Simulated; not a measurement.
Relaxed TiPbO$_{3}$ (cubic perovskite):

```
TiPbO3
1.0
    3.96654     0.00000     0.00000
    0.00000     3.96654     0.00000
    0.00000     0.00000     3.96654
Pb Ti O
1 1 3
Direct
  0.00000   0.00000   0.00000
  0.50000   0.50000   0.50000
  0.00000   0.50000   0.50000
  0.50000   0.50000   0.00000
  0.50000   0.00000   0.50000
```

Calculation: PBE (plane waves to 420 eV, PAW, scalar-relativistic). k mesh 7×7×7 (Γ-centred), Fermi-Dirac smearing 0.05 eV. Spin-orbit coupling is left out, though Pb is heavy. The PAW data are the program's earlier set. This is a high-temperature form of TiPbO3. TiPbO3 is run without spin polarisation. TiPbO3 was relaxed with its symmetry unable to fall.

One atom of the cell was then moved (with its periodic images), all else fixed, and the forces (eV/Å) came out as:

```
atom      Fx      Fy     Fz
----  ------  ------  -----
Pb1   -0.134   0.092  0.000
Ti2   -0.038  -0.135  0.000
O3     0.668   0.662  0.000
O4    -0.027   0.637  0.000
O5    -0.469  -1.256  0.000
```

Q: Which atom was moved, and by which vector (Å)?

A: O5, by (0.14, 0.14, 0.00), 0.20 Å in all.

(For displaced atoms, the force is minus the slope of the energy, and its curvature is a force constant, which sets phonon frequencies.)
